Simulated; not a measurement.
Total density of states per atom from plane-wave PAW LDA, in 0.25 eV bins, energy from the Fermi level:

(E (eV), states/eV/atom): (-4.55, 0.00); (-4.30, 0.01); (-4.05, 0.03); (-3.80, 0.04); (-3.55, 0.05); (-3.30, 0.08); (-3.05, 0.10); (-2.80, 0.13); (-2.55, 0.17); (-2.30, 0.23); (-2.05, 0.48); (-1.80, 0.63); (-1.55, 0.78); (-1.30, 0.96); (-1.05, 1.13); (-0.80, 1.57); (-0.55, 3.44); (-0.30, 12.9); (-0.05, 12.6); (0.20, 1.89); (0.45, 1.45); (0.70, 1.50); (0.95, 1.52); (1.20, 1.36)

Problem. Which of these materials gives this?
(A) Nd, 9R (Sm type)
(B) Sm, 9R (Sm type)
(C) Lu, 9R (Sm type)
(D) Mg, 9R (Sm type)

Solution. B, Sm, 9R (Sm type). Within 0.5 eV of the Fermi level: Sm 4f 85 %, Sm 5d 13 %. Projections are on Löwdin-orthogonalised atomic valence shells; empty p or d shells of many metals are not among them.

Space group R-3m (9R (Sm type)). The LDA relaxation kept the symmetry of its start. Magnetic state: ferromagnetic, the only order run, not a proven ground state. The 4f shell is in the valence, and the state reached may lie above the lowest one. No Hubbard U is applied. Spin–orbit coupling is left out wherever it is not named.

Potentials: the later of the program's two PAW sets.
